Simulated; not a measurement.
Rh:
```
CELL_PARAMETERS angstrom
      0.00000     2.71637     2.71637
      2.71637     0.00000     2.71637
      2.71637     2.71637     0.00000
ATOMIC_POSITIONS crystal
  Rh 0.00000 0.00000 0.00000
  Rh 0.25000 0.25000 0.25000
```

Relaxed with PBEsol.

Q: Decompose the optical modes at the zone centre into irreducible representations, and say which are infrared and Raman allowed.

A: Point group m-3m: Γ_opt = T2g. Infrared: none. Raman: T2g.

Q: Assign frequencies (DFPT, PBEsol in a plane-wave PAW code).

A: T2g 248 cm⁻¹.

Space group Fd-3m (diamond). The start of the workflow was typed in or built on a structure type; neither database checked (COD, Materials Project) lists it. It is not the phase usual at ambient conditions (space group No. 225). The PBEsol relaxation kept the symmetry of its start. At this level the phase is mechanically unstable. The workflow began spin-polarised and lost its moments. As this level gives no gap, phonon frequencies hold no LO–TO term and depend on the k-mesh and smearing (Fermi–Dirac, 0.1 eV here).

Potentials: the earlier of the program's two PAW sets. The files were generated under PBE; for other functionals the program regenerates the frozen cores, and for LDA and PBEsol the local potential too.
